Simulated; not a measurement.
# Mo2N: computed property card

Mo2N:
```
Mo2N
1.0
   -2.10689     2.10689     3.97561
    2.10689    -2.10689     3.97561
    2.10689     2.10689    -3.97561
Mo N
4 2
Direct
  0.98927   0.48927   0.50000
  0.23927   0.23927   0.00000
  0.76073   0.76073   0.00000
  0.51073   0.01073   0.50000
  0.25000   0.75000   0.50000
  0.50000   0.50000   0.00000
```

Space group I4_1/amd (No. 141), anti-anatase; conventional cell a = 4.2138 Å, b = 4.2138 Å, c = 7.9512 Å, α = 90.00°, β = 90.00°, γ = 90.00°.

Method: the unnamed program at the PBEsol level (PAW). Geometry: relaxed at this level of theory. Other levels are named where they apply.

### Cell and energy

- Volume per atom = 11.77 Å³
- Density = 9.69 g/cm³
- Formation energy from the elements (no fitted shifts) = -0.40 eV/atom

### Electronic structure

* **Electronic character**: metallic (no gap)
* **Density of states at the Fermi level**: 0.78 states/eV per atom (mean over ±0.08 eV)
* **Gap with spin–orbit coupling**: none (metallic)

### Mechanics

- Bulk modulus (Birch–Murnaghan fit) = 3130 kbar
- Pressure derivative B′ = 4.8

### Phonons

- Highest zone-centre frequency: 641 cm⁻¹
- Zone-centre stability: unstable, softest mode 39i cm⁻¹

The workflow started from a Materials Project entry (that database holds measured and hypothetical structures alike); the Crystallography Open Database files this formula in space group No. 141, but the cells were not matched. Its standing as an ambient phase is unchecked. The PBEsol relaxation kept the symmetry of its start; phonons show weakly imaginary modes. No spin polarisation was allowed. As this level gives no gap, phonon frequencies hold no LO–TO term and depend on the k-mesh and smearing (Fermi–Dirac, 0.1 eV here). The references are the lowest solids computed at this level, not always the standard phases (solids in place of the gases). Spin–orbit coupling is left out wherever it is not named.

Potentials: the earlier of the program's two PAW sets. The files were generated under PBE; for other functionals the program regenerates the frozen cores, and for LDA and PBEsol the local potential too.
